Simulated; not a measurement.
An input:

Input:
```yaml
crystal:
  lattice:
    - [2.3701536489, 1.3684088472, 3.2180561499]
    - [-2.3701536489, 1.3684088472, 3.2180561499]
    - [0.0, -2.7368176945, 3.2180561499]
  atoms:
    - { symbol: Bi, position: [0.5, 0.5, 0.5] }
    - { symbol: Te, position: [0.0, 0.0, 0.0] }
kpoints:
  mp_grid: { grid: [11, 11, 11] }
basis: { xc_grid: 2 }
hamiltonian:
  xc: lda
  pseudopotentials: { kind: paw }
scf:
  occupations: { method: gaussian, width: 0.05 }
relax:
  f_tol: 0.002
  max_steps: 60
  cell: { stress_tol: 0.008 }
output: { eigenvalues: true }
```

Question: How many symmetry operations and irreducible k-points will the run report?

Answer: 12 operations, 146 of 1331 k-points.

Question: With a cutoff of 420 eV, how many plane waves at Γ?

Answer: 1223.

It took very roughly 90 core-seconds on shared server cores.

Space group R-3m. The first step of the workflow began from a Materials Project structure, measured or hypothetical; the Crystallography Open Database copy checked does not list it. COD files the formula under space group No. 164, 225. Whether it is the stable phase at ambient conditions was not checked. The LDA relaxation kept the symmetry of its start; whether a distortion lowers the energy is not shown. Spin–orbit coupling is left out wherever it is not named.

Potentials: the later of the program's two PAW sets.

The program is a plane-wave DFT code.
